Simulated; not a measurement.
SnSe2:
```
SnSe2
1.0
    3.84059     0.00000     0.00000
   -1.92030     3.32605     0.00000
    0.00000     0.00000     6.00827
Sn Se
1 2
Direct
  0.00000   0.00000   0.00000
  0.33333   0.66667   0.26512
  0.66667   0.33333   0.73488
```

Relaxed with PBE+D3(BJ).

**Question.** Decompose the optical modes at the zone centre into irreducible representations, and say which are infrared and Raman allowed.

**Answer.** Point group -3m: Γ_opt = A1g + A2u + Eg + Eu. Infrared: A2u, Eu. Raman: A1g, Eg.

**Question.** Assign frequencies (DFPT, plane-wave PAW PBE+D3(BJ); without the LO–TO term).

**Answer.** Eg 123, Eu 142, A1g 181, A2u 240 cm⁻¹.

Space group P-3m1 (CdI2 type). The PBE+D3(BJ) relaxation kept the symmetry of its start; of distortions, only those at the zone centre were tested. Spin–orbit coupling is left out wherever it is not named.

Potentials: the later of the program's two PAW sets.
